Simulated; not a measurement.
Convergence of Cd₃Pd with the k-point mesh

These are results of DFT PBE, scalar-relativistic, plane waves, PAW, not measurements.

```cif
data_structure
_symmetry_space_group_name_H-M 'P 1'
_symmetry_Int_Tables_number 1
_cell_length_a 5.2469
_cell_length_b 5.2469
_cell_length_c 5.2469
_cell_angle_alpha 133.504
_cell_angle_beta 133.504
_cell_angle_gamma 67.864
_cell_volume 74.69
loop_
_atom_site_label
_atom_site_type_symbol
_atom_site_fract_x
_atom_site_fract_y
_atom_site_fract_z
_atom_site_occupancy
Cd1 Cd 0.75000 0.25000 0.50000 1
Cd2 Cd 0.25000 0.75000 0.50000 1
Cd3 Cd 0.50000 0.50000 0.00000 1
Pd1 Pd 0.00000 0.00000 0.00000 1
```

```json
{
 "plane-wave cutoff": "420 eV",
 "occupation rule": "Gaussian smearing, 0.1 eV",
 "spin treatment": "unpolarised"
}
```

The atoms are held and the k-point mesh is swept. Energies are extrapolated to zero smearing and count from the reference run, 14×14×14. The cell isn't necessarily relaxed at this level. The meshes are Γ-centred. Pressure is positive in compression.

Task: One run gave ΔE = -21.3 meV/atom and P = 1.69 GPa. Which k-point mesh did it use, of 1×1×1, 2×2×2, 4×4×4, 6×6×6, 8×8×8, 10×10×10, 12×12×12?

Result: 2×2×2. All runs:

```
    mesh  ΔE (meV/atom) P (GPa) irreducible points
   1×1×1           2513    26.53                   1
   2×2×2          -21.3     1.69                   4
   4×4×4          -9.17     2.85                  13
   6×6×6          -6.05     2.50                  30
   8×8×8          -0.14     2.63                  59
10×10×10           0.73     2.56                 102
12×12×12           1.36     2.60                 163
14×14×14           0.00     2.58                 244
```

Timing: 8 timed runs behind this (PBE single point; inputs of 4 atoms) took 0.53 to 24 s of wall time each (median 4.1 s), on 2 threads (processor not recorded). The program was a development build.
